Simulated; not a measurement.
Data:

Li$_{2}$S:
```
CELL_PARAMETERS angstrom
      0.00000     2.83631     2.83631
      2.83631     0.00000     2.83631
      2.83631     2.83631     0.00000
ATOMIC_POSITIONS crystal
  Li 0.25000 0.25000 0.25000
  Li 0.75000 0.75000 0.75000
  S  0.00000 0.00000 0.00000
```

This is the HSE06-relaxed structure.

Task: All from plane-wave PAW HSE06, unless another level is named. Predict the band gap.

Result: 4.33 eV (indirect).

Task: What about the smallest direct gap on the standard path?

Result: 5.39 eV.

Task: Next, the valence-band maximum?

Result: at Γ.

Task: Next, the conduction-band minimum?

Result: at X (3 equivalent valleys).

Space group Fm-3m (anti-fluorite). The cell was relaxed with HSE06 under the symmetry of its start. The hybrid was solved on a coarse mesh, the path and, where they were found, the r²SCAN edge points; its band edges are the extreme levels among these.

Potentials: the later of the program's two PAW sets.
